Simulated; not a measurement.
LiF:
```
LiF
1.0
    0.00000     2.15507     2.15507
    2.15507     0.00000     2.15507
    2.15507     2.15507     0.00000
Li F
1 1
Direct
  0.00000   0.00000   0.00000
  0.25000   0.25000   0.25000
```

Cartesian axes are those of the cell as given.

Question: Give the high-frequency dielectric tensor and the Born effective charge tensors of the independent atoms from DFPT, PBEsol in a plane-wave PAW code.

Answer: 
ε∞:
```
1.90  0.00  0.00
0.00  1.90  0.00
0.00  0.00  1.90
```
Z* of atom 1 (Li), rows: field, columns: displacement, in e:
```
0.98  0.00  0.00
0.00  0.98  0.00
0.00  0.00  0.98
```
Z* of atom 2 (F), rows: field, columns: displacement, in e:
```
-0.98   0.00   0.00
 0.00  -0.98   0.00
 0.00   0.00  -0.98
```

Space group F-43m (zinc blende). The start of the workflow was typed in or built on a structure type; neither database checked (COD, Materials Project) lists it. It is not the phase usual at ambient conditions (space group No. 225). Symmetry was held in the PBEsol relaxation; whether a distortion lowers the energy is not shown.

Potentials: the earlier of the program's two PAW sets. The files were generated under PBE; for other functionals the program regenerates the frozen cores, and for LDA and PBEsol the local potential too.
